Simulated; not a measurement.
# ZnBiO: balancing the decomposition

Computed with an electronic-structure code, DFT PBE, scalar-relativistic, plane waves, PAW. Settings: cutoff 420 eV, Γ-centred meshes spaced at most about 0.3 Å⁻¹, and about 0.25 Å⁻¹ or finer for metals (2π included), Gaussian smearing. No spin polarisation.

Energies over the elements count from the elements' standard structures at the same level (O₂ as a molecule), with no fitted energy shifts.

All energies are static (0 K, no zero-point motion). Weakly bound directions are ill-defined at this level, which has no dispersion term (ZnBiO P-6m2). Spin–orbit coupling, which can matter for Bi, is left out. In ZnBiO P-6m2 an odd number of electrons in the primitive cell allows no gap without spin; a larger cell or a magnetic state could open one.

A trial structure of ZnBiO (reached from: HoNiAs type (P-6m2); relaxed: space group P-6m2 (No. 187), a = 3.289 Å, c = 7.821 Å) has a formation energy of -0.622 eV/atom. At its composition the lowest mixture among the elements and 11 reference phases computed alike (others may be missing) consists of these:

```json
{"phase": "Bi (solid)", "source": "element", "ΔE_f (eV/atom)": "-0.002"}
{"phase": "ZnO (P6_3mc)", "source": "COD", "ΔE_f (eV/atom)": "-1.424"}
```

The lowest database cell of Bi (-0.002) lies slightly below the reference, hence the non-zero entry.

Problem. Write the balanced decomposition and find its energy per atom, per formula unit and per mole of formula units.

Solution. Balancing Zn, Bi and O gives ZnBiO → Bi + ZnO. The left side holds 3 atoms, and the products take 1/3 (Bi) and 2/3 (ZnO) of them. The mixture therefore lies at 1/3 × (-0.002) + 2/3 × (-1.424) = -0.950 eV/atom. The reaction energy is -0.950 − (-0.622) = -0.328 eV/atom. Times 3 atoms that is -0.984 eV per ZnBiO, and times 96.485 it is -95 kJ per mole of ZnBiO. Decomposition is downhill, so the trial structure is unstable against this mixture.
